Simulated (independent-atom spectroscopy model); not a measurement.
# X-ray fluorescence of Li₂Si

Material: Li₂Si, density 1.392 g/cm³ (from a DFT-relaxed cell). Calculated with the Sherman equation for a thick sample under monochromatic light: primary fluorescence only, ideal detector. Only a fixed set of main lines is modelled (Kα, Kβ; from Sc Lℓ, Lη, Lα, Lβ1-4,6,15, Lγ1-3; from Gd Mα and Mβ, which are rough), and Siegbahn partners within 80 eV are merged at their weighted mean. Lines under 1 keV or 0.3 % are left out.

Input settings:

```yaml
task: "xrf"
elements: ["Li", "Si"]
counts: [2, 1]
density: 1.392   # g/cm^3
photon_energy: 22.163   # keV
incidence_angle: 60   # deg
take_off_angle: 40   # deg
```

Conditions: 22.163 keV photons, incidence 60°, take-off 40° from the surface.

```
energy (keV)  assignment  relative intensity  depth (μm)
       1.740    Si Kα1,2               100.0          18
       1.836    Si Kβ1,3                 3.2          21
```

The depth is the 1/e sampling depth of each line in this geometry.

No peak is listed for Li: its lines are not excited, lie outside the range or fall under the cut.
